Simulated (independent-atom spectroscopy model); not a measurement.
Simulated survey. Each area is atoms × Dirac-Hartree-Slater cross section × dipole angular factor (unpolarised light) × TPP-2M mean free path, with flat transmission and tabulated elemental binding energies, so there are no chemical shifts. The TPP-2M gap parameter is set to 0, which shortens the paths if the solid is an insulator. Listed are full shells bound by more than 14 eV, with kinetic energy above 150 eV and area above 1 % of the strongest (a doublet is listed only if both partners pass the cuts on binding and kinetic energy, and then whole if its stronger partner passes 1 %); Auger lines and the 2s levels of N, O and F are left out, and shallow levels are bands in real solids. Conditions: photon energy 1486.7 eV, 54.7° between source and analyser; density 4.46 g/cm³.

Problem. Which composition gives this spectrum?

| binding energy (eV) | relative intensity |
| --- | --- |
| 66.2 | 18.7 |
| 68.0 | 9.7 |
| 110.8 | 11.3 |
| 162.5 | 27.0 |
| 163.6 | 13.8 |
| 230.9 | 34.0 |
| 852.7 | 100.0 |
| 870.0 | 50.7 |
| 1008.6 | 30.3 |

In this model the signal per atom, relative to the largest, is 1.00 for the peak at 852.7, 0.170 for the peak at 230.9.

A. Ni₂S
B. Ni₃S₂
C. Ni₃S₄
D. NiS₂

Solution. D. Assignments: 66.2 Ni 3p3/2, 68.0 Ni 3p1/2, 110.8 Ni 3s, 162.5 S 2p3/2, 163.6 S 2p1/2, 230.9 S 2s, 852.7 Ni 2p3/2, 870.0 Ni 2p1/2, 1008.6 Ni 2s. Intensity over signal per atom gives Ni 100.0/1.00 ≈ 100, S 34.0/0.170 ≈ 200, in the ratio 1 : 2.
